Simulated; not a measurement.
YMn$_{2}$:
```
CELL_PARAMETERS angstrom
      2.76847     1.59838     4.50263
     -2.76847     1.59838     4.50263
      0.00000    -3.19675     4.50263
ATOMIC_POSITIONS crystal
  Mn 0.50000 0.50000 0.00000
  Mn 0.50000 0.00000 0.50000
  Mn 0.50000 0.50000 0.50000
  Mn 0.00000 0.50000 0.50000
  Y  0.87811 0.87811 0.87811
  Y  0.12189 0.12189 0.12189
```
The run is spin-polarised; directions of the spins, atom by atom: ↑ ↑ ↓ ↑ ↓ ↓.

Relaxed with r²SCAN. Special points in fractions of this cell's reciprocal vectors: Γ (0.000, 0.000, 0.000); T (0.500, 0.500, 0.500); H2 (0.749, 0.251, 0.500); H0 (0.500, -0.251, 0.251); L (0.500, 0.000, 0.000); S0 (0.375, -0.375, 0.000); S2 (0.625, 0.000, 0.375); F (0.500, 0.000, 0.500).

Question: List the band energies nearest the Fermi level at these points for r²SCAN (plane waves, PAW).

Answer: In eV from the Fermi level; about four levels below and three above (degenerate sets whole), none deeper than 8.9 eV; points with the same levels are listed once.

```
k                             below                above
----  -----------------------------  -------------------
Γ ↑   -0.51 -0.51 -0.34 -0.14 -0.14       0.18 0.40 0.40
T ↑         -1.34 -0.79 -0.40 -0.40  0.08 0.08 0.43 0.43
H2 ↑        -2.16 -1.56 -1.45 -0.07       0.13 0.57 0.95
L ↑         -2.22 -2.07 -1.03 -0.15       0.20 0.66 0.69
S0 ↑        -2.28 -1.61 -0.97 -0.29       0.18 0.53 1.06
F ↑         -2.09 -1.40 -1.07 -0.59       0.14 0.44 0.99
Γ ↓   -0.67 -0.67 -0.52 -0.52 -0.40  0.13 0.37 1.02 1.02
T ↓         -2.26 -2.26 -1.95 -0.71       0.11 0.19 0.19
H2 ↓        -1.04 -0.55 -0.21 -0.18  0.52 0.74 0.89 0.89
L ↓         -0.63 -0.46 -0.42 -0.01       0.08 0.24 0.89
S0 ↓        -0.69 -0.54 -0.50 -0.08       0.39 0.75 1.02
F ↓         -1.22 -0.56 -0.42 -0.26       0.35 0.64 0.87
```

Space group R-3m (nearly cubic Laves (MgCu2 type)). The workflow started from an entry of the Crystallography Open Database (COD). Whether it is the stable phase at ambient conditions was not checked. The cell lies within 0.15 Å of space group Fd-3m (cubic Laves (MgCu2 type)), so the lower symmetry may be a remainder of the relaxation or due to the spin order. Symmetry was held in the r²SCAN relaxation, as lowered by the spin order; whether a distortion lowers the energy is not shown. The final state is ferrimagnetic, chosen from 4 collinear starts compared on coarse meshes (ties went to the first, and starts can fall back to one state), not a proven ground state. Other orbital occupations within this spin state were not tried. Point labels follow the rhombohedral cell of the run (R-3m), not the cubic Fd-3m. Scalar-relativistic: spin–orbit coupling is off unless named, which matters more the heavier the elements.

Potentials: the later of the program's two PAW sets.
